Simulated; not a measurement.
Q: ZnS in space group R3m (No. 160; Pearson symbol hR6) is relaxed with PBE in a plane-wave PAW code. What lattice parameters of the conventional cell result?

A: a = 3.846 Å, c = 28.345 Å.

Q: Give the free coordinates with the occupied sites.

A: In one choice of origin and axes:

```
atom  site  symmetry       x       y       z
----  ----  --------  ------  ------  ------
Zn      3a        3m  0.0000  0.0000  0.0000
Zn      3a        3m  0.0000  0.0000  0.7777
Zn      3a        3m  0.0000  0.0000  0.5555
S       3a        3m  0.0000  0.0000  0.9167
S       3a        3m  0.0000  0.0000  0.4721
S       3a        3m  0.0000  0.0000  0.6946
```

Q: Is it a metal or does it have a gap at this level?

A: A gap of 2.06 eV, direct.

The workflow started from a Materials Project entry (that database holds measured and hypothetical structures alike); the Crystallography Open Database files this formula in space group No. 160, but the cells were not matched. It is not the phase usual at ambient conditions (space group No. 186, 216). The cell was relaxed with PBE under the symmetry of its start; whether a distortion lowers the energy is not shown.

Potentials: the later of the program's two PAW sets.
